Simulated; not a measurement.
## PaGe2 (AlB2-type structure)

Level of theory: DFT, PBEsol, scalar-relativistic, collinear spin; plane waves to 420 eV with PAW datasets, Γ-centred 8×8×8 mesh, 0.05 eV Gaussian smearing; PAW files: the program's generated set soft_2.

```
CELL_PARAMETERS angstrom
4.30803 0.00000 0.00000
-2.15402 3.73086 0.00000
0.00000 0.00000 3.75249
ATOMIC_POSITIONS crystal
Pa 0.00000 0.00000 0.00000
Ge 0.33333 0.66667 0.50000
Ge 0.66667 0.33333 0.50000
```

This is a trial structure made by placing the elements on a prototype's sites, so it needn't be the stable form.

Magnetic state: non-magnetic, site spin moments none.

Cell and atoms are those of this level's equilibrium.

The cell has space group P6/mmm (read at 0.01 Å). In it the stress is -0.01, -0.01, 0.02, 0.00, 0.00, 0.00 GPa and the largest force component 0.000 eV/Å. Each change below starts from this cell, without further relaxation. Stress is in GPa, positive in compression, in the order xx, yy, zz, yz, xz, xy; energies are counted from the cell above and are free energies with the smearing's entropy, which match forces and stress in a metal.

Q: One atom was moved along a Cartesian axis, and these forces appeared. Which atom, and about how far?
```
atom  Fx (eV/Å)     Fy      Fz
 Pa1      0.000  0.000  -0.785
 Ge2      0.000  0.000   0.392
 Ge3      0.000  0.000   0.392
```

A: Atom 1 (Pa) is moved by 0.08 Å along z; the energy changes by 31.4 meV per cell.

Q: What stress follows from an engineering strain of -1 % in yy, atoms carried along?

A: 1.33, 1.40, 0.91, 0.00, 0.00, 0.00 GPa; the energy changes by 2.6 meV per cell.
| atom | Fx (eV/Å) | Fy | Fz |
| --- | --- | --- | --- |
| Pa1 | 0.000 | 0.000 | 0.000 |
| Ge2 | 0.000 | -0.047 | 0.000 |
| Ge3 | 0.000 | 0.047 | 0.000 |
The change of the stress over the strain gives a clamped-atom stiffness of about 141 GPa for this component, a secant value that lies under the elastic constant in tension and over it in compression, by several per cent for each per cent of strain.
In a harmonic crystal the energy would rise by V(½Cε² − σ₀ε), with σ₀ the stress of the unstrained cell, = 2.6 meV, which matches.

These numbers lack spin–orbit coupling. The starting moments died out; a magnetic state reached from other starts isn't excluded.

Cost: 3 timed runs behind this (inputs of 3 atoms) took 11 to 14 s of wall time each, on 4 threads of Arm Neoverse V2. Launch command: `dft run input.yaml --threads 4 --pin off --max-ram 4096MiB --backend cpu --events-out ev --progress --plain --runs-dir out`. The hosts were shared, so the times are rough. The program was a development build.
